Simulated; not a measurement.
CeN:
```xyz
2
Lattice="0.0000 2.5245 2.5245 2.5245 0.0000 2.5245 2.5245 2.5245 0.0000" Properties=species:S:1:pos:R:3 pbc="T T T"
Ce     0.0000     0.0000     0.0000
N      2.5245     2.5245     2.5245
```

This is the PBE-relaxed structure.

Task: All from PBE in a plane-wave PAW code, unless another level is named. Estimate the electronic character.

Result: metallic (no gap).

Task: And the density of states at the Fermi level?

Result: 1.5 states/eV per atom (mean over ±0.08 eV).

Space group Fm-3m (rock salt). The first step of the workflow began from a Materials Project structure, measured or hypothetical; the Crystallography Open Database files this formula in space group No. 225, but the cells were not matched. Whether it is the stable phase at ambient conditions was not checked. The cell was relaxed with PBE under the symmetry of its start; whether a distortion lowers the energy is not shown. The workflow began spin-polarised and lost its moments. The 4f shell is in the valence. No Hubbard U is applied. Spin–orbit coupling is left out wherever it is not named.

Potentials: the later of the program's two PAW sets.
